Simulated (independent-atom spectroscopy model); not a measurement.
X-ray fluorescence of LiMnOF₂

Material: LiMnOF₂, density 3.369 g/cm³ (from a DFT-relaxed cell). Calculated with the Sherman equation for a thick sample under monochromatic light: primary fluorescence only, ideal detector. Only a fixed set of main lines is modelled (Kα, Kβ; from Sc Lℓ, Lη, Lα, Lβ1-4,6,15, Lγ1-3; from Gd Mα and Mβ, which are rough), and Siegbahn partners within 80 eV are merged at their weighted mean. Lines under 1 keV or 0.3 % are left out.

Input settings:

```yaml
task: "xrf"
elements: ["Li", "Mn", "O", "F"]
counts: [1, 1, 1, 2]
density: 3.369   # g/cm^3
photon_energy: 8.048   # keV
incidence_angle: 90   # deg
take_off_angle: 30   # deg
```

Conditions: 8.048 keV photons, incidence 90°, take-off 30° from the surface.

```
energy (keV)  assignment  relative intensity  depth (μm)
       5.895    Mn Kα1,2               100.0          12
       6.490    Mn Kβ1,3                15.0          14
```

The depth is the 1/e sampling depth of each line in this geometry.

No peak is listed for Li, O, F: its lines are not excited, lie outside the range or fall under the cut.
